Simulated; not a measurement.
Ta2FeS4, settings compared

input.yaml:

```yaml
crystal:
  lattice:
    - [0.112566, 3.580149, 0.066759]
    - [6.246944, 0.194968, 0.056413]
    - [-3.112856, 1.576895, -5.692529]
  atoms:
    - { symbol: Fe, position: [0.015503, 0.00449, 0.001701], spin: 2.4 }
    - { symbol: Ta, position: [0.26229, 0.772296, 0.538443] }
    - { symbol: Ta, position: [0.74137, 0.242166, 0.505258] }
    - { symbol: S, position: [0.43475, 0.932434, 0.249728] }
    - { symbol: S, position: [0.627922, 0.049726, 0.742816] }
    - { symbol: S, position: [0.889861, 0.449257, 0.216261] }
    - { symbol: S, position: [0.155074, 0.524481, 0.7469] }
kpoints:
  mp_grid: { grid: [5, 4, 3], shift: [0.0, 0.0, 0.5] }
magnetization:
  spin_polarized: true
scf:
  occupations: { method: fermi_dirac, width: 0.1177 }
hamiltonian:
  pseudopotentials: { kind: paw }
  xc: pbesol
  hubbard:
    projectors: all-electron-ortho-atomic
    sites: [{ species: Fe, l: d, u: 1.8, j: 0.95 }]
    double_counting: amf
basis:
  ecutwfc: 420
output:
  forces: true
  stress: true
  eigenvalues: true
```

Launch command:

```bash
dft run input.yaml --threads 1 --pin off --max-ram 2560MiB --backend cpu --events-out ev --progress --plain --runs-dir out
```

Origin of the cell: a cell with some sites substituted, so it need not be a known compound.

Output of this run (shortened):

```
SCF iter   1: F=—  HF=-27608.184346 eV  Δρ=3.89e-2  dr2=1.57e1  dr2_m=3.01e-1  M=2.664 μB ∫|m|=2.935 μB
SCF iter   2: F=—  HF=-27606.839089 eV  Δρ=3.25e-2  dr2=5.64e0  dr2_m=1.26e-1  M=2.290 μB ∫|m|=2.700 μB
SCF iter   3: F=—  HF=-27606.728361 eV  Δρ=5.57e-2  dr2=1.35e1  dr2_m=3.49e-1  M=3.109 μB ∫|m|=3.530 μB
SCF iter   4: F=—  HF=-27605.842799 eV  Δρ=1.43e-2  dr2=7.96e-1  dr2_m=7.98e-2  M=2.819 μB ∫|m|=3.250 μB
SCF iter   5: F=—  HF=-27605.878145 eV  Δρ=3.94e-2  dr2=2.37e0  dr2_m=5.35e-1  M=2.300 μB ∫|m|=2.766 μB
[… 28 lines left out …]
SCF iter  34: F=—  HF=-27606.036530 eV  Δρ=3.11e-5  dr2=1.42e-6  dr2_m=3.10e-7  M=2.345 μB ∫|m|=2.868 μB
SCF iter  35: F=—  HF=-27606.036531 eV  Δρ=4.40e-5  dr2=1.03e-6  dr2_m=5.78e-7  M=2.345 μB ∫|m|=2.868 μB
SCF iter  36: F=—  HF=-27606.036531 eV  Δρ=1.90e-5  dr2=2.95e-7  dr2_m=1.10e-7  M=2.344 μB ∫|m|=2.868 μB
SCF iter  37: F=—  HF=-27606.036532 eV  Δρ=1.34e-5  dr2=1.61e-7  dr2_m=4.64e-8  M=2.344 μB ∫|m|=2.868 μB
SCF iter  38: F=-27606.036532 eV  HF=-27606.036532 eV  Δρ=7.81e-6  dr2=9.31e-8  dr2_m=1.79e-8  M=2.344 μB ∫|m|=2.868 μB
SCF 1 converged in 38 iterations: F = -27606.036532 eV  dr2 = 9.31e-8
SCF converged after 38 iterations
Magnetization: 2.3443 μB (34.1722 up, 31.8278 down)
Absolute magnetization: 2.8701 μB (∫|ρ↑−ρ↓|, with the PAW one-centre terms)
Spin contamination: 0.4582 ħ² per cell (⟨S²⟩ above its minimum at these occupations)
Per-site moments (μB) at R_I (Å): [(2.369838, 0.997428), (-0.068066, 0.958350), (-0.041217, 0.977523), (0.019980, 0.995323), (0.016159, 0.958350), (-0.000155, 0.997428), (0.011497, 0.977523)]
Free energy (F): -27606.036532 eV
Harris-Foulkes:  -27606.036532 eV  (|F-HF|=5.62e-8)
Internal energy: -27605.830337 eV  (E = F + TS)
E sigma→0 (E₀):  -27605.933435 eV
Entropy (-TS):   -0.206195 eV (-29.456 meV/atom)
Fermi energy:    11.554219 eV
--- Per-component energies (eV) ---
  E_band       = -662.995946
  E_kinetic    = 1505.082401
  E_local      = -5538.567918  (includes V_loc(G=0)·N_el)
  E_nonlocal   = 375.680442
  E_hartree    = 2227.192663
  E_xc         = -932.294671
  E_vxc        = -904.330515  (∫ρ·V_xc dr)
  E_hubbard    = -0.469631  (on-site DFT+U / exact-exchange correction)
  E_vhub       = -0.939174  (the Hubbard potential's part of the band-sum identity)
  E_paw        = -20220.763111  (= ΣΔE_a)
  E_vpaw       = -554.291153  (= ΣTr[D̂ρ^β])
  E_aug_tail   = 0.001169  (compensation charges beyond the density's cutoff)
  E_ewald      = -5022.545974
  E_core_change = 0.854292  (= ΣΔE_core)
[… 9 lines left out …]
  atom   4  S      0.524346    -1.215982     0.487147
  atom   5  S     -0.300672     1.174826    -1.979434
  atom   6  S     -0.601531     0.093414    -1.868825
  atom   7  S      0.780126    -0.667715    -0.449379
  max |Σ_I F_I| component: 5.82e-5 eV/Å
--- Stress (GPa, compression-positive) ---
      -10.999865      -0.133173      -1.464621
       -0.133348      -8.003548      -2.465444
       -1.464519      -2.465617      -4.097231
  P = ⅓ Tr σ = -7.7002 GPa (-77.002 kbar)
Occupation matrices written to <dir>
```

The same input was run again with these changes:

1. `kpoints.mp_grid.grid` [5, 4, 3] → [2, 1, 1]; `hamiltonian.hubbard` { projectors: all-electron-ortho-atomic, sites: [{ species: Fe, l: d, u: 1.8, j: 0.95 }], double_counting: amf } → { sites: [{ species: Fe, l: d, u_eff: 8.0 }], double_counting: fll }
2. `hamiltonian.xc` pbesol → lda
3. `scf.lower_state_search` default → "off"; `magnetization` { spin_polarized: true } → { spin_polarized: true } (starts: small); typed moments: Fe1 0.2, Ta2 0.2, Ta3 0.2, S4 0.2, S5 0.2, S6 0.2, S7 0.2
4. `scf.mixing.algorithm` default → broyden; `scf.mixing.beta` default → 0.1; `scf.convergence.dr2_threshold` default → 1.0e-11; `kpoints.mp_grid.shift` [0.0, 0.0, 0.5] → [0.5, 0.5, 0.5]

| run | end | SCF iterations | P (GPa) | max force component (eV/Å) | moment (μB) | ΔE(σ→0) (meV/atom) |
| --- | --- | --- | --- | --- | --- | --- |
| base | converged | 38 | -7.70 | 2.819 | 2.34 | 0 |
| 1 | converged | 155 | -2.78 | 4.220 | 3.44 | – |
| 2 | converged | 35 | -11.37 | 2.521 | 2.28 | – |
| 3 | converged | 53 | -7.70 | 2.819 | 2.34 | 0.00 |
| 4 | cut by time | 107 | – | – | – | – |

Energies are compared only where functional, datasets, charge and starting cell are the same.

Not properties of the system: run 1 (too coarse or loose: `kpoints.mp_grid.grid` = [2, 1, 1]).

Caveats of the base run: no spin-orbit coupling, though heavy elements are present; one start, so the magnetic state may not be the lowest; the k mesh is coarse if the cell is a metal.

The base run ran for 53 s on 1 thread of Intel(R) Xeon(R) 6975P-C (Granite Rapids) (shared host), peak memory 0.7 GiB, from the program's own first density.
